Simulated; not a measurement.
Given:

KMnF₃:
```
CELL_PARAMETERS angstrom
      0.00000     4.17595     4.17595
      4.17595     0.00000     4.17595
      4.17595     4.17595     0.00000
ATOMIC_POSITIONS crystal
  K  0.25000 0.25000 0.25000
  Mn 0.00000 0.00000 0.00000
  F  0.75000 0.25000 0.25000
  F  0.75000 0.25000 0.75000
  F  0.75000 0.75000 0.25000
  K  0.75000 0.75000 0.75000
  Mn 0.50000 0.50000 0.50000
  F  0.25000 0.75000 0.75000
  F  0.25000 0.75000 0.25000
  F  0.25000 0.25000 0.75000
```
The run is spin-polarised.

This is the r²SCAN-relaxed structure.

Task: All from r²SCAN in a plane-wave PAW code, unless another level is named. Give the magnetic order.

Result: antiferromagnetic.

Task: Predict the Bader charges.

Result: K +0.90, Mn +1.62, F -0.84 e.

Space group Pm-3m (cubic perovskite). The first step of the workflow began from a Materials Project structure, measured or hypothetical; the Crystallography Open Database files this formula in space group No. 221, but the cells were not matched. Its standing as an ambient phase is unchecked. The cell was relaxed with r²SCAN under the symmetry of its start, as lowered by the spin order; whether a distortion lowers the energy is not shown. Magnetic state: antiferromagnetic, chosen from 4 collinear starts compared on coarse meshes (ties went to the first, and starts can fall back to one state), not a proven ground state. Other orbital occupations within this spin state were not tried. No Hubbard U is applied.

Potentials: the later of the program's two PAW sets.
